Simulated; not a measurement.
V2NTe2:
```xyz
5
Lattice="3.2513 0.0000 0.0000 -1.6257 2.8157 0.0000 0.0000 0.0000 38.0000" Properties=species:S:1:pos:R:3 pbc="T T F"
Te     0.0000     1.8772    16.1036
V      1.6257     0.9386    18.0927
N      0.0000     0.0000    19.0000
V      0.0000     1.8772    19.9073
Te     1.6257     0.9386    21.8964
```
The layer is periodic in x and y and isolated along z.

Relaxed with r²SCAN+D4. Special points in fractions of this cell's reciprocal vectors: Γ (0.000, 0.000, 0.000); M (0.500, 0.000, 0.000); K (0.333, 0.333, 0.000).

Task: List the band energies nearest the Fermi level at these points for r²SCAN+D4 in a plane-wave PAW code.

Result: In eV from the Fermi level; about four levels below and three above (degenerate sets whole), none deeper than 8.9 eV; points with the same levels are listed once.

```
k                          below           above
-  -----------------------------  --------------
Γ        -1.61 -1.61 -0.10 -0.10  0.54 1.04 1.04
M        -2.89 -2.26 -1.07 -0.98  0.45 0.46 0.84
K  -3.08 -3.08 -0.80 -0.38 -0.38  1.08 1.26 1.26
```

Space group P-3m1 (M2XT2 MXene (fcc sites)-type). The layer was typed in or built on a layer type; whether it exists free-standing was not checked. The r²SCAN+D4 relaxation kept the symmetry of its start; whether a distortion lowers the energy is not shown. The workflow began spin-polarised and lost its moments. Scalar-relativistic: spin–orbit coupling is off unless named, which matters more the heavier the elements.

Potentials: the later of the program's two PAW sets.
